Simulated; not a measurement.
BeSe (zinc blende, F-43m), a = b = c = 5.1468 Å, α = β = γ = 90.00°; the cell used has 2 atoms.

This is the HSE06-relaxed structure.

Question: All from DFT-HSE06 with PAW potentials, unless another level is named. Estimate the Bader charges.

Answer: Se -1.61, Be +1.61 e.

The cell was relaxed with HSE06 under the symmetry of its start.

Potentials: the later of the program's two PAW sets.
